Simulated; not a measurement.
Zr₃N₄:
```
CELL_PARAMETERS angstrom
     -3.38812     3.38812     3.38812
      3.38812    -3.38812     3.38812
      3.38812     3.38812    -3.38812
ATOMIC_POSITIONS crystal
  N  0.12949 0.12949 0.12949
  N  0.87051 0.50000 0.00000
  N  0.50000 0.00000 0.37051
  N  0.00000 0.87051 0.50000
  N  0.37051 0.50000 0.00000
  N  0.62949 0.62949 0.62949
  N  0.00000 0.37051 0.50000
  N  0.50000 0.00000 0.87051
  Zr 0.25000 0.62500 0.37500
  Zr 0.37500 0.25000 0.62500
  Zr 0.75000 0.87500 0.12500
  Zr 0.12500 0.75000 0.87500
  Zr 0.62500 0.37500 0.25000
  Zr 0.87500 0.12500 0.75000
```

Cartesian axes are those of the cell as given.

Give the high-frequency dielectric tensor and the Born effective charge tensors of the independent atoms from DFPT, plane-wave PAW r²SCAN.


ε∞:
```
11.3  0.00  0.00
0.00  11.3  0.00
0.00  0.00  11.3
```
Z* of atom 1 (N), rows: field, columns: displacement, in e:
```
-3.83  -0.31  -0.04
-0.04  -3.83  -0.31
-0.31  -0.04  -3.83
```
Z* of atom 9 (Zr), rows: field, columns: displacement, in e:
```
 4.71   0.00   0.00
 0.00   5.31   0.18
 0.00  -0.18   5.31
```

Static charges for comparison (Bader): N1 -1.73, Zr9 +2.31 e. Born charges measure polarisation by displacement and can exceed these by far.

Space group I-43d. The cell was relaxed with r²SCAN under the symmetry of its start; of distortions, only those at the zone centre were tested. No spin polarisation was allowed. Spin–orbit coupling is left out wherever it is not named.

Potentials: the later of the program's two PAW sets.
